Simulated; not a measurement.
A plane-wave DFT run (scalar-relativistic PAW potentials unless the input names others): input and command.

```yaml
crystal:
  lattice:
    - [1.69664474, 0.9795583, 3.34847528]
    - [-1.69664474, 0.9795583, 3.34847528]
    - [0.0, -1.9591166, 3.34847528]
  atoms:
    - { symbol: Sr, position: [0.5696009029, 0.9303990971, 0.25] }
    - { symbol: Sr, position: [0.25, 0.5696009029, 0.9303990971] }
    - { symbol: Sr, position: [0.9303990971, 0.25, 0.5696009029] }
    - { symbol: Sr, position: [0.4303990971, 0.0696009029, 0.75] }
    - { symbol: Sr, position: [0.75, 0.4303990971, 0.0696009029] }
    - { symbol: Sr, position: [0.0696009029, 0.75, 0.4303990971] }
    - { symbol: O, position: [0.3352565292, 0.3352565292, 0.3352565292] }
    - { symbol: O, position: [0.1647434708, 0.1647434708, 0.1647434708] }
    - { symbol: O, position: [0.6647434708, 0.6647434708, 0.6647434708] }
    - { symbol: O, position: [0.8352565292, 0.8352565292, 0.8352565292] }
basis:
  ecutwfc: 420
kpoints:
  mp_grid: { grid: [6, 6, 6] }
hamiltonian:
  xc: pbe
scf:
  occupations: { method: gaussian, width: 0.1 }
  max_iter: 80
output:
  forces: true
  eigenvalues: true
  stress: true
```

```bash
dft run input.yaml --threads 1 --pin off --max-ram 2560MiB --backend cpu --events-out ev --progress --plain --runs-dir out
```

Abridged log:
```
Basis set: ecut = 420 eV, 671 PW (Γ), exchange–correlation on 54×54×54 points (8 copies of the dense FFT grid, shifted against one another)
Bands: 52, of which v1, the nominal top of the filled ones, is band 42 counted from 1 (41 counted from 0)
Symmetry: 12 space group operations
k-points: 32 of 216
SCF iter   1: F=—  HF=-23036.944162 eV  |F-HF|=—  |Δ(HF+E_count)|=         —  Δρ=2.82e-1  dr2=1.56e1  ethr=1.77e-3  ⟨swp⟩=13.3  Hψ=11811  notcnv=0  defer=23
SCF iter   2: F=—  HF=-23031.910754 eV  |F-HF|=—  |Δ(HF+E_count)|=    5.03e0  Δρ=1.28e-1  dr2=2.94e0  ethr=1.77e-3  ⟨swp⟩=3.9  Hψ=4053  notcnv=0  defer=108
SCF iter   3: F=—  HF=-23030.902697 eV  |F-HF|=—  |Δ(HF+E_count)|=    1.01e0  Δρ=2.97e-2  dr2=1.14e-1  ethr=1.77e-3  ⟨swp⟩=3.4  Hψ=3551  notcnv=0  defer=108
SCF iter   4: F=—  HF=-23030.877350 eV  |F-HF|=—  |Δ(HF+E_count)|=   2.53e-2  Δρ=4.63e-3  dr2=1.88e-3  ethr=1.35e-4  ⟨swp⟩=3.0  Hψ=3888  notcnv=0  defer=103
SCF iter   5: F=—  HF=-23030.877439 eV  |F-HF|=—  |Δ(HF+E_count)|=   8.91e-5  Δρ=4.91e-4  dr2=4.26e-5  ethr=2.24e-6  ⟨swp⟩=2.5  Hψ=2613  notcnv=0  defer=103
SCF iter   6: F=—  HF=-23030.877437 eV  |F-HF|=—  |Δ(HF+E_count)|=   2.20e-6  Δρ=8.72e-5  dr2=1.37e-6  ethr=5.07e-8  ⟨swp⟩=2.5  Hψ=3357  notcnv=0  defer=103
SCF iter   7: F=-23030.877437 eV  HF=-23030.877437 eV  |F-HF|=4.14e-8  |Δ(HF+E_count)|=   3.60e-7  Δρ=1.71e-5  dr2=6.80e-8  ethr=1.19e-10  ⟨swp⟩=16.0  Hψ=10506  notcnv=0
SCF 1 converged in 7 iterations: F = -23030.877437 eV  dr2 = 6.80e-8
SCF converged after 7 iterations
Free energy (F): -23030.877437 eV
Harris-Foulkes:  -23030.877437 eV  (|F-HF|=4.14e-8)
Internal energy: -23030.865309 eV  (E = F + TS)
E sigma→0 (E₀):  -23030.871373 eV
Entropy (-TS):   -0.012128 eV (-1.213 meV/atom)
Fermi energy:    66.788696 eV
--- Forces (eV/Å), atoms counted from 1 ---
  atom   1  Sr    47.05647348     0.00000000     0.00000000
  atom   2  Sr   -23.52823674    40.75210145     0.00000000
  atom   3  Sr   -23.52823674   -40.75210145     0.00000000
  atom   4  Sr   -47.05647348     0.00000000     0.00000000
  atom   5  Sr    23.52823674   -40.75210145     0.00000000
  atom   6  Sr    23.52823674    40.75210145     0.00000000
  atom   7  O      0.00000000     0.00000000    20.10997130
  atom   8  O      0.00000000     0.00000000   -20.10997130
  atom   9  O      0.00000000     0.00000000   -20.10997130
  atom  10  O      0.00000000     0.00000000    20.10997130
--- Stress (GPa, compression-positive) ---
     4507.448425       0.000000       0.000000
        0.000000    4507.448425       0.000000
        0.000000       0.000000    4162.723142
  P = ⅓ Tr σ = 4392.5400 GPa (43925.400 kbar)
```

Question: The run was meant for a cell not far from equilibrium. Find the fault.

Answer: The fault is a lattice far too small (lattice vectors times 0.529). Setting it back cures it. The run converged all the same, with an energy at zero smearing 51.4 eV/atom above the reference's, pressure 4392.54 GPa, largest force 47.056 eV/Å, no gap on the mesh, so convergence alone doesn't show that an input is right. A reference run of the cell with lattice vectors 3.2062 1.8511 6.3277; -3.2062 1.8511 6.3277; 0.0000 -3.7022 6.3277 Å and the atoms in their places converged, and the end of its own relaxation has pressure 0.01 GPa, largest force 0.009 eV/Å, no gap on the mesh.

The run took 7.7 s on 1 thread of Intel(R) Xeon(R) Platinum 8259CL CPU @ 2.50GHz (Skylake/Cascade Lake) (shared host), peak memory 0.38 GiB.